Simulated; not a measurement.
MoSe2:
```cif
data_MoSe2
_chemical_formula_sum 'Mo1 Se2'
_space_group_name_H-M_alt 'P 1'
_space_group_IT_number 1
_cell_length_a 6.60793
_cell_length_b 6.60793
_cell_length_c 6.60793
_cell_angle_alpha 28.764
_cell_angle_beta 28.764
_cell_angle_gamma 28.764
loop_
_space_group_symop_operation_xyz
  'x, y, z'
loop_
_atom_site_label
_atom_site_type_symbol
_atom_site_fract_x
_atom_site_fract_y
_atom_site_fract_z
_atom_site_occupancy
Mo1 Mo 0.33318 0.33318 0.33318 1
Se1 Se 0.57859 0.57859 0.57859 1
Se2 Se 0.75456 0.75456 0.75456 1
```

Relaxed with PBE+D3(BJ). PBE+D3(BJ) (plane waves, PAW) gives a gap of 0.74 eV.

Q: What gap does HSE06 give on the same cell (PAW)?

A: 1.22 eV, 0.47 eV more. The hybrid was solved on a coarser mesh and at special points; its gap is the smallest among all of these.

| k | v1 PBE+D3(BJ) | c1 PBE+D3(BJ) | v1 HSE06 | c1 HSE06 |
|---|---|---|---|---|
| Γ | -0.67 | 2.34 | … | … |
| T | 0.00 | 2.51 | 0.00 | 3.16 |
| L | -0.94 | 1.54 | … | … |
| F | -1.11 | 1.48 | … | … |
| S0 | -0.45 | 1.10 | … | … |
| H0 | -0.46 | 1.13 | -0.48 | 1.58 |

Q: Top valence (v1) and lowest conduction level (c1) in eV from each method's valence maximum (which need not be a listed point): supply the withheld HSE06 values.

A: 
- F, v1 HSE06: -1.29
- F, c1 HSE06: 2.04
- L, v1 HSE06: -1.11
- L, c1 HSE06: 2.11
- Γ, v1 HSE06: -0.84
- Γ, c1 HSE06: 2.98
- S0, v1 HSE06: -0.46
- S0, c1 HSE06: 1.54

Cost on shared cores: the PBE+D3(BJ) run (SCF on a 10×10×10 mesh, then bands and DOS) around 60 core-seconds (rough), the HSE06 run (SCF on 7×7×7, then a few points) about 10 core-minutes (a rough figure); the tasks are unlike.

Space group R3m. The workflow started from a Materials Project entry (that database holds measured and hypothetical structures alike); the Crystallography Open Database copy checked does not list it. It is not the phase usual at ambient conditions (space group No. 194). The cell was relaxed with PBE+D3(BJ) under the symmetry of its start; of distortions, only those at the zone centre were tested. The run is not spin-polarised. Spin–orbit coupling is left out wherever it is not named.

Potentials: the later of the program's two PAW sets.
